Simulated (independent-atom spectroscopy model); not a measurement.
## Ion backscattering of LiCaFeF₆

Material: LiCaFeF₆, density 3.067 g/cm³ (from a DFT-relaxed cell). Simulated ion backscattering from a thin film (Rutherford cross sections with L'Ecuyer screening, mean atomic weights, no energy loss or resonances); ideal resolution, and atoms about as light as the ion give no peak.

Input settings:

```yaml
task: "rbs"
elements: ["Li", "Ca", "Fe", "F"]
counts: [1, 1, 1, 6]
density: 3.067   # g/cm^3
ion: "H"
ion_energy: 0.2   # MeV
scattering_angle: 170   # deg
```

Conditions: 0.2 MeV ¹H ions, scattering angle 170°.

```tsv
energy (keV)	assignment	relative intensity	kinematic factor	cross section (b/sr)
111.9	Li	1.3	0.5597	0.284
162.0	F	72.6	0.8100	2.64
181.0	Ca	59.5	0.9050	13.0
186.2	Fe	100.0	0.9309	21.8
```

Problem. How do the shares of the listed intensity compare with the atomic fractions?

Solution. Fe: 42.9 % of the intensity, 11.1 % of the atoms; F: 31.1 % of the intensity, 66.7 % of the atoms; Ca: 25.5 % of the intensity, 11.1 % of the atoms; Li: 0.6 % of the intensity, 11.1 % of the atoms. The Rutherford cross section grows roughly as Z².
